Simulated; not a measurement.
The relaxed structure here is a generated cell of ScAl3: the first start was made by placing the elements on the sites of a structure type, and the end was not matched to a known phase here, so it may be hypothetical.

The end point of a relaxation of ScAl₃. Space group R32 (No. 155). Level of theory: r2SCAN (plane waves to 500 eV, PAW, scalar-relativistic).

```cif
data_Al18Sc6
_chemical_formula_sum 'Al18 Sc6'
_space_group_name_H-M_alt 'R32 :H'
_space_group_IT_number 155
_space_group_name_Hall 'R 3 2"'
_cell_length_a 7.71837
_cell_length_b 7.71837
_cell_length_c 8.62387
_cell_angle_alpha 90.000
_cell_angle_beta 90.000
_cell_angle_gamma 120.000
loop_
_atom_site_label
_atom_site_type_symbol
_atom_site_symmetry_multiplicity
_atom_site_Wyckoff_symbol
_atom_site_fract_x
_atom_site_fract_y
_atom_site_fract_z
_atom_site_occupancy
Al1 Al 9 e 0.78434 0.78434 0.50000 1
Al2 Al 9 d 0.31163 0.31163 0.00000 1
Sc1 Sc 6 c 0.00000 0.00000 0.19646 1
```
(The calculation used a cell of 8 atoms; values per cell refer to that cell.)

```json
{
  "volume_per_atom": "18.54 Å³",
  "density": "2.82 g/cm³",
  "band_gap": "no gap (metallic)",
  "Density of states at the Fermi level": "about 0.53 states/eV/atom (0.05 eV Fermi–Dirac broadening, 9×9×9 k-mesh)",
  "shortest_distances": "Al–Al 2.66 Å; Al–Sc 2.91 Å; Sc–Sc 3.39 Å",
  "k-mesh": "9×9×9"
}
```

Band energies at high-symmetry points (eV from the Fermi level; labels of this space group; no spin-orbit coupling), from −5 eV up to 2.4 eV:

```csv
point,energies
Γ,-4.25 -4.25 -3.95 -2.65 -1.92 -1.92 -0.45 -0.45 -0.42 0.25 0.58 0.58 0.95 1.01 1.01
L,-4.97 -4.20 -3.77 -3.37 -3.00 -2.90 -2.27 -1.68 -0.45 -0.40 -0.04 0.70 0.81 2.05 2.26
T,-3.94 -3.70 0.53 0.53 0.76 0.76 0.76 0.93 0.93 2.11 2.11 2.24
P0,-3.92 -3.27 0.33 0.49 0.69 0.69 0.71 0.94 0.97 1.53 2.19
P2,-3.92 -3.27 0.33 0.49 0.69 0.69 0.71 0.94 0.97 1.53 2.19
F,-3.13 -3.01 -2.70 -2.49 -1.62 -1.15 -1.08 -0.62 0.35 0.84 1.14 1.72 2.15
```

The calculation was run without spin polarisation, so magnetism was not tested.

It was reached from a disturbed copy of a Pm-3n (No. 223) cell (A15 (Cr3Si type)), against which it lies -0.05 eV/atom.
